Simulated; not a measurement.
BeSe (zinc blende, space group No. 216) under volume change, plane-wave PAW HSE06, scaled uniformly.

| V (Å³/atom) | E − E(relaxed) (meV/atom) | P (GPa) |
|---|---|---|
| 15.503 | 40.5 | 9.14 |
| 16.014 | 17.1 | 5.63 |
| 16.525 | (withheld) | (withheld) |
| 17.036 | 0.0 | 0.00 |
| 17.547 | 3.7 | -2.26 |
| 18.058 | (withheld) | (withheld) |
| 18.569 | 30.3 | -5.91 |

Problem. What belongs in the gaps?

Solution. 
- 18.058, E − E(relaxed) (meV/atom): 14.1
- 18.058, P (GPa): -4.21
- 16.525, E − E(relaxed) (meV/atom): 4.1
- 16.525, P (GPa): 2.61

Problem. What does a third-order Birch–Murnaghan fit give for V₀, B₀ and B′?

Solution. V₀ = 17.04 Å³/atom, B₀ = 80.9 GPa, B′ = 3.8.

Space group F-43m (zinc blende). Symmetry was held in the HSE06 relaxation. Spin–orbit coupling is left out wherever it is not named.

Potentials: the earlier of the program's two PAW sets. The files were generated under PBE; for other functionals the program regenerates the frozen cores, and for LDA and PBEsol the local potential too.
